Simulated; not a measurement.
Zr in space group P6/mmm (No. 191; Zr on 1a, Zr on 2d), a = b = 4.971 Å, c = 3.112 Å, α = β = 90.00°, γ = 120.00°.

Relaxed with PBEsol.

### Question
Decompose the optical modes at the zone centre into irreducible representations, and say which are infrared and Raman allowed.

### Answer
Point group 6/mmm: Γ_opt = A2u + B1g + E1u + E2g. Infrared: A2u, E1u. Raman: E2g.

### Question
Assign frequencies (DFPT, plane-wave PAW PBEsol).

### Answer
B1g 66, E1u 132, E2g 146, A2u 147 cm⁻¹.

Subscripts of B labels follow the axes of the standard setting.

This is a known high-pressure phase of the composition, computed here at zero pressure and temperature. The cell was relaxed with PBEsol under the symmetry of its start; of distortions, only those at the zone centre were tested. No spin polarisation was allowed. As this level gives no gap, phonon frequencies hold no LO–TO term and depend on the k-mesh and smearing (Fermi–Dirac, 0.1 eV here). Axis ratios of metals converge slowly with the k-mesh, so a and c are less sure than the volume.

Potentials: the later of the program's two PAW sets.
